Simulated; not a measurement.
# RaF2 in the MoSi2-type structure

Computed with an electronic-structure code (plane waves, PAW, 600 eV cutoff): PBE, scalar-relativistic, no spin polarisation, 8×8×8 k-mesh, Gaussian smearing of 0.05 eV; PAW files: the program's generated set soft_2.

```
CELL_PARAMETERS angstrom
-1.88635 1.88635 3.99102
1.88635 -1.88635 3.99102
1.88635 1.88635 -3.99102
ATOMIC_POSITIONS crystal
Ra 0.00000 0.00000 0.00000
F 0.34152 0.34152 0.00000
F 0.65848 0.65848 0.00000
```

This is a trial structure; measured cells of the compound in the Crystallography Open Database are in space group Fm-3m.

The run above is the reference. The same cell was run again with other input settings; several of them aren't fit for production, so the rows show the settings' effect and aren't properties of the material.

```tsv
keys changed	outcome	ΔE (meV/atom)	P (GPa)	gap on the mesh (eV)	cell moment (μB)	largest force component (eV/Å)	SCF iterations	rough core-seconds	new warnings
none (reference)	converged	0.0	0.0	4.68	–	0.001	–	–	–
hamiltonian.xc: "pbe" → "rpbe"	converged	–	3.2	4.82	–	0.035	8	15	–
hamiltonian.pseudopotentials: {"kind": "nc", "accuracy": "standard"}	converged	–	-0.3	4.73	–	0.045	8	14	cutoff below recommended
hamiltonian.xc: "pbe" → "r2scan"; scf.mixing.preconditioner: "kerker"; scf.occupations.method: "gaussian" → "fermi_dirac"; scf.occupations.width: 0.05 → 0.01	converged	–	-2.0	5.26	–	0.019	10	40	–
scf.algorithm: "direct_min"	converged	0.0	0.0	4.68	–	0.001	8	70	–
basis.ecutwfc: 600 → "44.1 Ry"	converged	0.0	0.0	4.68	–	0.001	8	16	–
```

These changes also left energy (to 0.1 meV/atom), pressure, gap, moment and forces as in the reference: scf.occupations.width: 0.05 → null; scf.occupations.method: "gaussian" → "tetrahedron"; scf.mixing.preconditioner: "resta" | scf.occupations.method: "gaussian" → "methfessel_paxton"; scf.occupations.width: 0.05 → 0.15.

ΔE is the energy with the smearing extrapolated to zero. It is left out where the change alters the Hamiltonian or the spin treatment. The varied runs start from atomic densities (corrected by the program's trained start where that serves), with the default search for lower states unless a row changes it.

Q: What happens with these changes: hamiltonian.pseudopotentials: {"kind": "paw", "source": "jth"}?

A: outcome refused, SCF iterations 0, rough core-seconds 0.1.

Changing scf.algorithm only steers the path to self-consistency, so the energy stays within 0.5 meV/atom.

Other pseudopotential files need their own cutoff; where it is too low, pressure and moments show the cutoff and not the files.

1 further run (cut off, refused for memory, with changed atoms or starts, or in doubt) is left out.

Of the reference: Kohn–Sham gaps of semilocal functionals lie under measured ones, often by a third or more. Spin–orbit coupling, which matters for such heavy elements, is left out.
